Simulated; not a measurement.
BePt:
```xyz
2
Lattice="2.7725 0.0000 0.0000 0.0000 2.7725 0.0000 0.0000 0.0000 2.9211" Properties=species:S:1:pos:R:3 pbc="T T T"
Be     1.3862     1.3862     1.4606
Pt     0.0000     0.0000     0.0000
```

Relaxed with PBEsol. Special points in fractions of this cell's reciprocal vectors: Γ (0.000, 0.000, 0.000); X (0.000, 0.500, 0.000); M (0.500, 0.500, 0.000); Z (0.000, 0.000, 0.500); R (0.000, 0.500, 0.500); A (0.500, 0.500, 0.500).

List the band energies nearest the Fermi level at these points for DFT-PBEsol with PAW potentials.

In eV from the Fermi level; about four levels below and three above (degenerate sets whole), none deeper than 8.9 eV; points with the same levels are listed once.

```csv
k,below,above
Γ,-6.39 -2.18 -2.18 -1.88,3.68 5.19 5.19
X,-5.18 -4.68 -4.07 -1.94,0.57 10.08 10.19
M,-3.83 -3.83 -2.31 -2.31 -0.39,4.61 7.42 7.44
Z,-3.95 -3.95 -1.73 -0.48,10.51 10.64 10.64
R,-3.21 -2.73 -2.54 -0.81,3.74 7.02 8.45
A,-7.20 -7.20 -0.75 -0.32,3.98 4.76 4.78 4.78
```

Space group P4/mmm (nearly CsCl type). The cell is a constructed one: a structure type filled with these elements; neither database checked (COD, Materials Project) lists it. Its standing as an ambient phase is unchecked. The cell is a CsCl type stretched along c (2.92 Å against 2.77 Å along a). Its stress is nearly zero along both axes, so the stretch is no mere remainder of the relaxation. The cell was relaxed with PBEsol under the symmetry of its start; whether a distortion lowers the energy is not shown. The run is not spin-polarised. Spin–orbit coupling is left out wherever it is not named.

Potentials: the earlier of the program's two PAW sets. The files were generated under PBE; for other functionals the program regenerates the frozen cores, and for LDA and PBEsol the local potential too.
